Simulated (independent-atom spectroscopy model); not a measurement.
Calculated for a thin film: kinematic factor at the mean atomic weight, Rutherford cross section in the laboratory frame with L'Ecuyer screening, area = atoms × cross section. Energy loss, isotope splitting and nuclear resonances are left out, resolution is ideal, and atoms about as light as the ion give no peak. Conditions: 2 MeV ⁴He ions, scattering angle 170°.

Problem. Which composition gives this spectrum?

| energy (keV) | relative intensity |
| --- | --- |
| 1497 | 73.0 |
| 1592 | 18.8 |
| 1607 | 100.0 |
| 1814 | 84.8 |

In this model the signal per atom, relative to the largest, is 0.144 for the peak at 1497, 0.221 for the peak at 1592, 0.236 for the peak at 1607, 1.00 for the peak at 1814.

A. Dy₂Mn₄GaGe₅
B. Dy₂Mn₆GaGe₅
C. DyMn₆GaGe₅
D. Dy₂Mn₁₂Ga₂Ge₃

Solution. C. Assignments: 1497 Mn, 1592 Ga, 1607 Ge, 1814 Dy. Intensity over signal per atom gives Mn 73.0/0.144 ≈ 510, Ga 18.8/0.221 ≈ 85, Ge 100.0/0.236 ≈ 420, Dy 84.8/1.00 ≈ 85, in the ratio 6 : 1 : 5 : 1.
